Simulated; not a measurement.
Monolayer Au (flat triangular-type, P6/mmm in the vacuum cell, 1 atoms) under equal strain ε along x and y, atoms relaxed, PBE in a plane-wave PAW code. Strained cells keep size and symmetry, so buckling is not allowed; words on stability below refer to the unstrained layer.

```tsv
ε (%)	tension xx (N/m)
-4	?
-2	-3.21
0	0.00
2	2.31
4	3.96
```

Q: Fit the shown tensions and predict the withheld one.

A: A parabola gives σ = -0.04 + 138.6ε + (-975)ε² N/m, whose slope estimates C11 + C12. At ε = -0.04 that is -7.14 N/m. The run itself gave -7.60 N/m.

The layer was typed in or built on a layer type; whether it exists free-standing was not checked. It is flat by the symmetry kept. The PBE relaxation kept the symmetry of its start; whether a distortion lowers the energy is not shown. Scalar-relativistic: spin–orbit coupling is off unless named, which matters more the heavier the elements.

Potentials: the later of the program's two PAW sets.
